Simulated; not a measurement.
BeSe (zinc blende), conventional cell a = b = c = 5.1618 Å, α = β = γ = 90.00°. The calculation uses the primitive cell of 2 atoms, to which meshes and values per cell refer.

Equation-of-state scan: isotropic scaling of the cell above, V₀ being its volume. Symmetry pins the atoms to their sites.

Calculation: r2SCAN (plane waves to 500 eV, PAW, scalar-relativistic). k mesh 11×11×11 (Γ-centred), Fermi-Dirac smearing 0.05 eV. E stands for the smeared free energy. Compression counts positive. BeSe was relaxed with its symmetry unable to fall. ΔE is measured from the relaxed starting cell.

```
V (Å³/atom)  P (GPa)  ΔE (eV/atom)
-----------  -------  ------------
14.441          19.4        0.1450
14.991          14.2        0.0875
15.541           9.8           [?]
16.091           6.0        0.0196
16.642           2.8           [?]
17.192           0.0        0.0000
17.742          -2.4        0.0041
18.292          -4.4        0.0158
18.842          -6.1           [?]
19.392          -7.6        0.0575
19.942          -8.9        0.0858
```

Task: Some entries are withheld; supply them.

Result: 
- 15.541, ΔE (eV/atom): 0.0465
- 16.642, ΔE (eV/atom): 0.0046
- 18.842, ΔE (eV/atom): 0.0339

(A scan under strain: stresses follow from slopes of the energy per volume, elastic moduli from its curvatures.)
